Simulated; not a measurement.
GeMo₂C in space group P6_3/mmc (No. 194; Ge on 2d, Mo on 4f, C on 2a) at seven volumes, PBEsol in a plane-wave PAW code, shape and atoms relaxed at each. One row is withheld.

```tsv
V (Å³/atom)	P (GPa)
11.861	26.81
12.252	16.29
12.643	7.46
13.034	-0.01
13.425	-6.30
13.816	?
14.207	-16.00
```

### Question
Fit the shown pressures and predict the withheld one.

### Answer
Third-order Birch–Murnaghan: P = (3/2)B₀(x^(7/2) − x^(5/2))[1 + (3/4)(B′ − 4)(x − 1)] with x = (V₀/V)^(2/3). Least squares on the six rows gives V₀ = 13.034 Å³/atom, B₀ = 227.5 GPa, B′ = 4.72. At V = 13.816, x = 0.9619 and P = -11.56 GPa. The run itself gave -11.58 GPa.

The start of the workflow was typed in or built on a structure type; neither database checked (COD, Materials Project) lists it. Its standing as an ambient phase is unchecked. Symmetry was held in the PBEsol relaxation; whether a distortion lowers the energy is not shown. No spin polarisation was allowed.

Potentials: the earlier of the program's two PAW sets. The files were generated under PBE; for other functionals the program regenerates the frozen cores, and for LDA and PBEsol the local potential too.
